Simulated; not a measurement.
A starting guess for Ti$_{5}$Si$_{3}$:

```
CELL_PARAMETERS angstrom
      7.46500     0.00000     0.00000
     -3.73250     6.46488     0.00000
      0.00000     0.00000     5.16200
ATOMIC_POSITIONS crystal
  Ti 0.33333 0.66667 0.00000
  Ti 0.66667 0.33333 0.50000
  Ti 0.66667 0.33333 0.00000
  Ti 0.33333 0.66667 0.50000
  Si 0.60000 0.00000 0.25000
  Si 0.60000 0.60000 0.75000
  Si 0.00000 0.60000 0.25000
  Si 0.40000 0.00000 0.75000
  Si 0.40000 0.40000 0.25000
  Si 0.00000 0.40000 0.75000
  Ti 0.23000 0.00000 0.25000
  Ti 0.23000 0.23000 0.75000
  Ti 0.00000 0.23000 0.25000
  Ti 0.77000 0.00000 0.75000
  Ti 0.77000 0.77000 0.25000
  Ti 0.00000 0.77000 0.75000
```

### Question
What pressure and largest force component does LDA in a plane-wave PAW code find here?

### Answer
-9.5 GPa and 1.21 eV/Å.

### Question
Cell and atoms are relaxed under the start's symmetry. What changes?

### Answer
The volume shrinks by 5.9 % and the energy changes by -67 meV/atom; space group P6_3/mcm. Structure at the end of this first relaxation, on a coarse k-mesh:
```
CELL_PARAMETERS angstrom
      7.34459     0.00000     0.00000
     -3.67230     6.36060     0.00000
      0.00000     0.00000     5.01828
ATOMIC_POSITIONS crystal
  Ti 0.33333 0.66667 0.00000
  Ti 0.66667 0.33333 0.50000
  Ti 0.66667 0.33333 0.00000
  Ti 0.33333 0.66667 0.50000
  Si 0.60792 0.00000 0.25000
  Si 0.60792 0.60792 0.75000
  Si 0.00000 0.60792 0.25000
  Si 0.39208 0.00000 0.75000
  Si 0.39208 0.39208 0.25000
  Si 0.00000 0.39208 0.75000
  Ti 0.24956 0.00000 0.25000
  Ti 0.24956 0.24956 0.75000
  Ti 0.00000 0.24956 0.25000
  Ti 0.75044 0.00000 0.75000
  Ti 0.75044 0.75044 0.25000
  Ti 0.00000 0.75044 0.75000
```

The workflow started from an entry of the Crystallography Open Database (COD). Whether it is the stable phase at ambient conditions was not checked. The LDA relaxation kept the symmetry of its start; its stability against distortions is not shown here. The run is not spin-polarised.

Potentials: the later of the program's two PAW sets.
